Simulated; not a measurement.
ZnO:
Space group P6₃/mmc (No. 194); a = b = 2.979 Å, c = 5.141 Å, α = β = 90.00°, γ = 120.00°

```json
[
 {"atom": "Zn", "site": "2a", "symmetry": "-3m.", "x": "0.0000", "y": "0.0000", "z": "0.0000"},
 {"atom": "O", "site": "2c", "symmetry": "-6m2", "x": "0.3333", "y": "0.6667", "z": "0.2500"}
]
```

Relaxed at zero pressure with DFT-HSE06 with PAW potentials.

Task: The volume is lowered by 9 % and shape and atoms relax at that volume. What pressure results, and how do the axes share the change?

Result: 21.2 GPa; a -3.4 %, b -3.4 %, c -2.5 %; the energy rises by 54 meV/atom.

Task: The gap sampled on the k-mesh is 2.46 eV before. And after?

Result: 3.05 eV.

Task: Give the new structure.

Result: 
Space group P6₃/mmc (No. 194); a = 2.8779 Å, b = 2.8779 Å, c = 5.0128 Å, α = 90.00°, β = 90.00°, γ = 120.00°

```csv
atom,site,symmetry,x,y,z
Zn,2a,-3m.,0.0000,0.0000,0.0000
O,2c,-6m2,0.3333,0.6667,0.2500
```

The phase is kept; no other phase was compared at this pressure.

Space group P6_3/mmc (NiAs type). The cell is a constructed one: a structure type filled with these elements; the Crystallography Open Database copy checked does not list it. It is not the phase usual at ambient conditions (space group No. 186). Symmetry was held in the HSE06 relaxation; whether a distortion lowers the energy is not shown.

Potentials: the later of the program's two PAW sets.
